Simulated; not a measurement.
### Question
KMgH₃ (cubic perovskite, Pm-3m) is relaxed with the unnamed program at the LDA level (PAW). What lattice parameters of the conventional cell result?

### Answer
a = 3.913 Å.

### Question
Is it a metal or does it have a gap at this level?

### Answer
A gap of 2.34 eV, indirect.

The workflow started from a Materials Project entry (that database holds measured and hypothetical structures alike); the Crystallography Open Database files this formula in space group No. 221, but the cells were not matched. Whether it is the stable phase at ambient conditions was not checked. The cell was relaxed with LDA under the symmetry of its start; phonons on a q-mesh show no instability.

Potentials: the later of the program's two PAW sets.
